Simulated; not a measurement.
# Two states of FeP

```yaml
crystal:
  lattice:
    - [0.00000, 2.48933, 2.48933]
    - [2.48933, 0.00000, 2.48933]
    - [2.48933, 2.48933, 0.00000]
  atoms:
    - { symbol: Fe, position: [0.00000, 0.00000, 0.00000] }
    - { symbol: P, position: [0.50000, 0.50000, 0.50000] }
```

The numbers come from plane-wave PAW DFT: r2SCAN, with U_eff = 5.73 eV on Fe d (all-electron-ortho-atomic projectors), 500 eV, 8×8×8 Γ-centred k points, fermi-dirac occupations (width 0.1 eV). Nothing was relaxed.

State A: Fe1 up, P2 down (collinear spin). State B: Fe1 up (collinear spin).

Question: Which state is lower, and how do they differ?

Answer: State A is lower by 142.8 meV an atom at zero smearing; in free energy at this smearing B lies +138.5 meV an atom from A.

```csv
state,free energy (meV/atom),largest moment in a small sphere (μB),net moment (μB/cell),gap on mesh (eV),pressure (GPa),largest force (eV/Å)
A,0.0,3.41,3.09,metal,9.0,0.00
B,138.5,3.22,3.40,metal,6.8,0.00
```

Origin: a known structure type with other elements, at an estimated volume, so it need not be a known compound.

Time and hardware: of two timed runs behind this (inputs of 2 atoms), the shorter took 25 s of wall time and the longer 1.8 min, on one thread (processor not recorded). The program was a development build.
